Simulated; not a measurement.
SnSe in space group Cmcm (No. 63; Sn on 4c, Se on 4c), the unnamed program at the PBE level (PAW), all energies at zero smearing, with the estimated change up to a 700 eV cutoff added, with one set of potentials and settings (totals compare only within such a set). Cell of 4 atoms (2 Sn, 2 Se): -22988.291 eV.

```json
[
 {"element": "Sn", "reference phase": "Fd-3m, 2 atoms in the cell", "E (eV/atom)": "-6024.2128"},
 {"element": "Se", "reference phase": "P3_121, 3 atoms in the cell", "E (eV/atom)": "-5469.0798"}
]
```

Formation energy per atom, worked out: (-22988.291 − 2×(-6024.2128) − 2×(-5469.0798))/4 = -0.426 eV/atom (-41 kJ per mol of atoms), at 0 K, without zero-point energy or fitted corrections.

This is a known high-temperature phase of the composition, computed here at zero pressure and temperature. Symmetry was held in the PBE relaxation; its stability against distortions is not shown here. A crystal of weakly bound layers computed without a dispersion correction: the cell and the soft elastic constants depend strongly on that. The references are the lowest solids computed at this level, not always the standard phases. Scalar-relativistic: spin–orbit coupling is off unless named, which matters more the heavier the elements.

Potentials: the later of the program's two PAW sets.
